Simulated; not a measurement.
AuCu3-type PaIn3

Method: PBEsol, scalar-relativistic; collinear spin; PAW, 420 eV, Γ-centred 8×8×8 mesh, 0.05 eV Gaussian smearing; PAW files: the program's generated set soft_2.

```cif
data_structure
_symmetry_space_group_name_H-M 'Pm-3m'
_symmetry_Int_Tables_number 221
_cell_length_a 4.5735
_cell_length_b 4.5735
_cell_length_c 4.5735
_cell_angle_alpha 90.000
_cell_angle_beta 90.000
_cell_angle_gamma 90.000
_cell_volume 95.66
loop_
_atom_site_label
_atom_site_type_symbol
_atom_site_symmetry_multiplicity
_atom_site_Wyckoff_symbol
_atom_site_fract_x
_atom_site_fract_y
_atom_site_fract_z
_atom_site_occupancy
Pa1 Pa 1 a 0.00000 0.00000 0.00000 1
In1 In 3 c 0.00000 0.50000 0.50000 1
```

This is a trial structure made by placing the elements on a prototype's sites, so it needn't be the stable form.

Magnetic state: ferromagnetic, site spin moments Pa 0.33 μB.

The cell above was scaled in volume, its shape and atoms being fixed by the lattice's symmetry. Energies are counted from the cell above.

| V (Å³/atom) | ΔE (meV/atom) | P from the stress (GPa) |
| --- | --- | --- |
| 22.959 | 11.40 | 3.90 |
| 23.438 | 2.88 | 1.86 |
| 23.916 | 0.00 | 0.07 |
| 24.394 | 2.15 | -1.53 |
| 24.872 | 8.86 | -2.96 |

Do the energies and the pressures agree? Compare −ΔE/ΔV between neighbouring points (1 meV/Å³ = 0.1602 GPa) with the mean of their pressures.

```json
{"interval (Å³/atom)": "22.96 to 23.44", "−ΔE/ΔV (GPa)": "2.9", "mean P (GPa)": "2.9"}
{"interval (Å³/atom)": "23.44 to 23.92", "−ΔE/ΔV (GPa)": "1.0", "mean P (GPa)": "1.0"}
{"interval (Å³/atom)": "23.92 to 24.39", "−ΔE/ΔV (GPa)": "-0.7", "mean P (GPa)": "-0.7"}
{"interval (Å³/atom)": "24.39 to 24.87", "−ΔE/ΔV (GPa)": "-2.2", "mean P (GPa)": "-2.2"}
```
They differ by 0.02 GPa at most.

What do the two routes give for V0, B0 and B0′?

A third-order Birch–Murnaghan fit of the energies: V0 = 23.94 Å³/atom, B0 = 84 GPa, B0′ = 4.4. A polynomial of P in ln V, with B = −dP/d ln V at P = 0: V0 = 23.93 Å³/atom, B0 = 84 GPa, B0′ = 4.9. B0′ isn't converged to its last digit.

The largest spin moment goes from 0.10 to 0.44 μB along the curve.

B0·V0 = 84.2 GPa × 23.94 Å³ = 12.58 eV/atom sets the scale: near the minimum ΔE ≈ ½ B0 V0 x², with x = V/V0 − 1, and a pressure of 0.8 GPa squeezes the volume by about 1 %. At the ends of the curve: x = −4.1 % predicts 10.6 meV/atom and the run gives 11.4; x = +3.9 % predicts 9.5 meV/atom and the run gives 8.9. Compression costs more and expansion less than the parabola says, since the crystal stiffens as it shrinks; B0′ measures that.

The moments change along the equation of state, so B0 holds a magnetic softening and is less sure. No spin–orbit coupling, a notable omission for heavy elements. The run wasn't fully tested for a lower electronic state. Site moments are of spin, integrated over atomic spheres. No antiparallel order was tried. The run is a metal.

Run times: 5 of the runs behind this (inputs of 4 atoms) needed 4.5 to 6.8 s of wall time each (median 5 s), on 4 threads (processor not recorded). The program was a development build.
